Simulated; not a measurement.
CdI$_{2}$ in space group P-3m1 (No. 164; Pearson symbol hP12) at seven volumes, LDA (plane waves, PAW), shape and atoms relaxed at each. One row is withheld.

| V (Å³/atom) | P (GPa) | gap on the k-mesh (eV) |
|---|---|---|
| 30.313 | 2.81 | 1.85 |
| 31.312 | 1.61 | 1.92 |
| 32.311 | 0.69 | 1.98 |
| 33.311 | 0.00 | 2.04 |
| 34.310 | ? | ? |
| 35.309 | -0.75 | 2.13 |
| 36.309 | -0.89 | 2.18 |

Task: Fit the shown pressures and predict the withheld one.

Result: Third-order Birch–Murnaghan: P = (3/2)B₀(x^(7/2) − x^(5/2))[1 + (3/4)(B′ − 4)(x − 1)] with x = (V₀/V)^(2/3). Least squares on the six rows gives V₀ = 33.348 Å³/atom, B₀ = 18.03 GPa, B′ = 11.24. At V = 34.310, x = 0.9812 and P = -0.44 GPa. The run itself gave -0.48 GPa.

Task: Do the same for the gap.

Result: A parabola in y = ln(V/V₀) gives E_g = 2.04 + (1.8)y + (-2)y² eV; at y = 0.0284 that is 2.09 eV. The run gave 2.09 eV.

The workflow started from a Materials Project entry (that database holds measured and hypothetical structures alike); the Crystallography Open Database files this formula in space group No. 164, but the cells were not matched. Whether it is the stable phase at ambient conditions was not checked. Symmetry was held in the LDA relaxation; its stability against distortions is not shown here. A crystal of weakly bound layers computed without a dispersion correction: the cell and the soft elastic constants depend strongly on that. Scalar-relativistic: spin–orbit coupling is off unless named, which matters more the heavier the elements.

Potentials: the later of the program's two PAW sets.
